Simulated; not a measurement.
ZrRu (CsCl type)

```yaml
crystal:
  lattice:
    - [3.20836, 0.00000, 0.00000]
    - [0.00000, 3.20836, 0.00000]
    - [0.00000, 0.00000, 3.20836]
  atoms:
    - { symbol: Zr, position: [0.50000, 0.50000, 0.50000] }
    - { symbol: Ru, position: [0.00000, 0.00000, 0.00000] }
```

Method: LDA (plane waves to 420 eV, PAW, scalar-relativistic). Harmonic phonons by density-functional perturbation theory on a 14×14×14 k mesh, in cm⁻¹ and rounded to 5; i marks imaginary ones, q is in fractions of the reciprocal vectors of the cell shown, and the three acoustic modes at Γ are left out. ZrRu is run without spin polarisation. ZrRu was relaxed with its symmetry unable to fall.

Does any mode at Γ, X = (0.5, 0.0, 0.0), M = (0.5, 0.5, 0.0), R = (0.5, 0.5, 0.5) come out imaginary?

No imaginary mode at these points (lowest 110 cm⁻¹ at X = (0.5, 0.0, 0.0)); other wave vectors were not tested.

Predict the phonon wavenumbers at Γ, X = (0.5, 0.0, 0.0), M = (0.5, 0.5, 0.0), R = (0.5, 0.5, 0.5).


| q | wavenumbers (cm⁻¹) |
|---|---|
| Γ | 195 (×3) |
| X = (0.5, 0.0, 0.0) | 110 (×2), 160 (×2), 190, 280 |
| M = (0.5, 0.5, 0.0) | 140, 150, 170 (×2), 235 (×2) |
| R = (0.5, 0.5, 0.5) | 195 (×3), 220 (×3) |
